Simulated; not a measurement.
MoAs₄Si₂:
```
CELL_PARAMETERS angstrom
      3.61752     0.00000     0.00000
     -1.80876     3.13286     0.00000
      0.00000     0.00000    46.00000
ATOMIC_POSITIONS crystal
  As 0.33333 0.66667 0.39211
  Si 0.66667 0.33333 0.41632
  As 0.66667 0.33333 0.46751
  Mo 0.00000 0.00000 0.50000
  As 0.66667 0.33333 0.53249
  Si 0.66667 0.33333 0.58368
  As 0.33333 0.66667 0.60789
```
Free-standing layer in the xy plane with vacuum along z and no interaction between images.

Relaxed with PBE. Special points in fractions of this cell's reciprocal vectors: Γ (0.000, 0.000, 0.000); M (0.500, 0.000, 0.000); K (0.333, 0.333, 0.000).

Question: List the band energies nearest the valence-band maximum at these points for the unnamed program at the PBE level (PAW).

Answer: In eV from the valence-band maximum; about four levels below and three above (degenerate sets whole), none deeper than 8.9 eV; points with the same levels are listed once.

```csv
k,below,above
Γ,-0.71 -0.71 -0.67 -0.67 -0.20,2.37 2.38 2.65 2.65
M,-2.15 -1.26 -0.85 -0.65,1.31 1.36 1.40
K,-1.86 -1.86 -1.75 0.00,0.60 1.00 1.94
```

Space group P-6m2 (MA2Z4 (prismatic core, outer Z over the empty site)-type). The layer was typed in or built on a layer type; whether it exists free-standing was not checked. Symmetry was held in the PBE relaxation; whether a distortion lowers the energy is not shown. No spin polarisation was allowed. Spin–orbit coupling is left out wherever it is not named.

Potentials: the later of the program's two PAW sets.
